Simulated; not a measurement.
Given:

PbS:
```cif
data_Pb2S2
_chemical_formula_sum 'Pb2 S2'
_space_group_name_H-M_alt 'P 1'
_space_group_IT_number 1
_cell_length_a 4.09302
_cell_length_b 4.09302
_cell_length_c 7.54038
_cell_angle_alpha 90.000
_cell_angle_beta 90.000
_cell_angle_gamma 120.000
loop_
_space_group_symop_operation_xyz
  'x, y, z'
loop_
_atom_site_label
_atom_site_type_symbol
_atom_site_fract_x
_atom_site_fract_y
_atom_site_fract_z
_atom_site_occupancy
Pb1 Pb 0.00000 0.00000 0.98601 1
Pb2 Pb 0.00000 0.00000 0.48601 1
S1 S 0.33333 0.66667 0.19319 1
S2 S 0.66667 0.33333 0.69319 1
```

This is the r²SCAN+D4-relaxed structure.

**Question.** All from r²SCAN+D4 (plane waves, PAW), unless another level is named. Give the Bader charges.

**Answer.** Pb +1.03, S -1.03 e.

Space group P6_3mc. The first step of the workflow began from a Materials Project structure, measured or hypothetical; the Crystallography Open Database copy checked does not list it. It is not the phase usual at ambient conditions (space group No. 225). The r²SCAN+D4 relaxation kept the symmetry of its start; of distortions, only those at the zone centre were tested. Scalar-relativistic: spin–orbit coupling is off unless named, which matters more the heavier the elements.

Potentials: the later of the program's two PAW sets.
